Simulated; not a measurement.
HfSO:
```xyz
12
Lattice="5.6453 0.0000 0.0000 0.0000 5.6453 0.0000 0.0000 0.0000 5.6453" Properties=species:S:1:pos:R:3 pbc="T T T"
Hf     3.8391     4.6289     1.0164
Hf     4.6289     1.0164     3.8391
Hf     1.0164     3.8391     4.6289
Hf     1.8063     1.8063     1.8063
S      5.1798     2.3571     0.4656
S      3.2883     3.2883     3.2883
S      2.3571     0.4656     5.1798
S      0.4656     5.1798     2.3571
O      2.2905     3.3549     0.5322
O      0.5322     2.2905     3.3549
O      5.1132     5.1132     5.1132
O      3.3549     0.5322     2.2905
```

Cartesian axes are those of the cell as given.

### Question
Give the proper piezoelectric stress tensor with relaxed ions from PBEsol in a plane-wave PAW code.

### Answer
In C/m², rows x, y, z, Voigt columns; mesh uncertainty up to 0.00.
```
 0.00   0.00   0.00  -0.61   0.00   0.00
 0.00   0.00   0.00   0.00  -0.61   0.00
 0.00   0.00   0.00   0.00   0.00  -0.61
```

The elastic tensor of the same run (GPa):

```
 228   112   112   0.0   0.0   0.0
 112   228   112   0.0   0.0   0.0
 112   112   228   0.0   0.0   0.0
 0.0   0.0   0.0  62.2   0.0   0.0
 0.0   0.0   0.0   0.0  62.2   0.0
 0.0   0.0   0.0   0.0   0.0  62.2
```

### Question
Convert to strain constants d = e·S.

### Answer
In pC/N:
```
 0.0   0.0   0.0  -9.9   0.0   0.0
 0.0   0.0   0.0   0.0  -9.9   0.0
 0.0   0.0   0.0   0.0   0.0  -9.9
```

Space group P2_13. The workflow started from a Materials Project entry (that database holds measured and hypothetical structures alike); the Crystallography Open Database copy checked does not list it. Its standing as an ambient phase is unchecked. The cell was relaxed with PBEsol under the symmetry of its start; phonons on a q-mesh show no instability. The run is not spin-polarised. Spin–orbit coupling is left out wherever it is not named.

Potentials: the later of the program's two PAW sets.
